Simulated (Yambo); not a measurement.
```
CELL_PARAMETERS angstrom
      3.28337     0.00000     0.00000
     -1.64169     2.84348     0.00000
      0.00000     0.00000    16.30000
ATOMIC_POSITIONS crystal
  Se 0.33333 0.66667 0.89724
  Se 0.33333 0.66667 0.10276
  Mo 0.66667 0.33333 0.00000
```

Response from Yambo on PBE (stringent potentials; pw.x of Quantum ESPRESSO, ONCV potentials, no spin-orbit coupling) bands: 24×24×1 mesh, 59 bands, 2 Ry local-field block, 0.2 eV broadening.

Give the static in-plane polarisability without and with local fields.


```json
[
 {"field along": "x", "α(0), independent particles (Å)": "8.35", "α(0), RPA with local fields (Å)": "7.91", "screening length 2πα (Å)": "49.7"}
]
```
Electronic (clamped-ion) response only. PBE gaps are usually too small, which raises these values. Convergence of the RPA response with its 24×24×1 mesh was not tested.

Geometry relaxed with PBE+D3(BJ).
